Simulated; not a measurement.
## HfO$_{2}$: computed property card

HfO2:
```
HfO2
1.0
    0.00000     2.54881     2.54881
    2.54881     0.00000     2.54881
    2.54881     2.54881     0.00000
Hf O
1 2
Direct
  0.00000   0.00000   0.00000
  0.25000   0.25000   0.25000
  0.75000   0.75000   0.75000
```

Space group Fm-3m (No. 225), fluorite; conventional cell a = 5.0976 Å, b = 5.0976 Å, c = 5.0976 Å, α = 90.00°, β = 90.00°, γ = 90.00°.

Method: DFT-PBE with PAW potentials. The cell and atoms are relaxed at this level. Other levels are named where they apply.

### Cell and energy

```json
{
  "volume_per_atom": "11.04 Å³",
  "density": "10.55 g/cm³",
  "Formation energy from the elements (no fitted shifts)": "-3.35 eV/atom"
}
```

### Electronic structure

```json
{
  "band_gap": "3.75 eV (direct)",
  "valence_band_maximum": "at X",
  "conduction_band_minimum": "at X (3 equivalent valleys)",
  "electron_effective_mass": "0.74, 0.74, 1.2 mₑ (principal values)",
  "Electron effective mass with spin–orbit coupling": "0.75, 0.75, 1.2 mₑ (principal values)",
  "hole_effective_mass": "0.29, 3.1, 3.1 mₑ (principal values)",
  "Hole effective mass with spin–orbit coupling": "0.29, 3.1, 3.1 mₑ (principal values)",
  "HSE06 gap on the PBE cell": "5.34 eV",
  "Gap with spin–orbit coupling": "3.75 eV"
}
```

### Mechanics

```json
{
  "Bulk modulus (Birch–Murnaghan fit)": "246 GPa",
  "Pressure derivative B′": "4.2",
  "Elastic constants (relaxed ions, GPa)": "C11 = 546, C12 = 95.8, C44 = 64.7",
  "mechanical_stability": "stable (all eigenvalues of C positive)",
  "hill_bulk_and_shear_moduli": "246 and 110 GPa",
  "Young's modulus": "287 GPa",
  "Poisson's ratio": "0.31",
  "debye_temperature_from_the_elastic_constants": "482 K"
}
```

### Dielectric response

```json
{
  "Electronic dielectric constant ε∞ (DFPT)": "5.30",
  "Static dielectric constant ε0 (ions relaxed, cell fixed)": "41.3",
  "Born charges (a third of the trace)": "Hf +5.54, O -2.77 e"
}
```

### Phonons

```json
{
  "Highest zone-centre frequency (without LO–TO term)": "563 cm⁻¹",
  "zone_centre_stability": "no imaginary mode at Γ",
  "dynamical_stability_on_the_path": "unstable, down to 182i cm⁻¹"
}
```

### Charges

```json
{
 "bader_charges": "Hf +2.69, O -1.34 e"
}
```

This is a known high-temperature phase of the composition, computed here at zero pressure and temperature. The cell was relaxed with PBE under the symmetry of its start. The run is not spin-polarised. The references are the lowest solids computed at this level, not always the standard phases (solids in place of the gases). Spin–orbit coupling is left out wherever it is not named.

Potentials: the later of the program's two PAW sets.
